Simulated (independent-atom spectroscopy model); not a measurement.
Simulated ion backscattering from a thin film (Rutherford cross sections with L'Ecuyer screening, mean atomic weights, no energy loss or resonances); ideal resolution, and atoms about as light as the ion give no peak. Conditions: 2 MeV ⁴He ions, scattering angle 165°.

Question: Every element of the compound shows at least one peak. Which elements are present, and in what ratio?

| energy (keV) | relative intensity |
| --- | --- |
| 150 | 0.31 |
| 862 | 38.9 |
| 1508 | 100.0 |

In this model the signal per atom, relative to the largest, is 0.00615 for the peak at 150, 0.111 for the peak at 862, 1.00 for the peak at 1508.

Answer: LiFe₂F₇. Assignments: 150 Li, 862 F, 1508 Fe. Intensity over signal per atom gives Li 0.31/0.00615 ≈ 50, F 38.9/0.111 ≈ 350, Fe 100.0/1.00 ≈ 100, in the ratio 1 : 7 : 2.
